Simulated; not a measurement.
With DFT-PBE with PAW potentials, SnTeO3 in the trigonal phase (R3c; Sn on 6a, Te on 6a, O on 18b) relaxes to a = 6.530 Å, c = 14.226 Å. Te has 3 nearest neighbours from 1.93 Å (trigonal pyramidal). Against the elements it lies at -0.98 eV/atom, with no fitted shifts.

The Kohn–Sham gap is 2.44 eV (indirect). Gap from PBE with spin–orbit coupling: 2.37 eV. Electrons at the band edge weigh 0.63, 1.2, 1.4 mₑ (principal values). The hole mass is 1.3, 1.3, 4.1 mₑ (principal values).

The bulk modulus is 17.2 GPa.

The start of the workflow was typed in or built on a structure type; neither database checked (COD, Materials Project) lists it. Its standing as an ambient phase is unchecked. The PBE relaxation kept the symmetry of its start; whether a distortion lowers the energy is not shown. The volume moved by 33 % from the start of the relaxation. The references are the lowest solids computed at this level, not always the standard phases (solids in place of the gases). Scalar-relativistic: spin–orbit coupling is off unless named, which matters more the heavier the elements.

Potentials: the later of the program's two PAW sets.
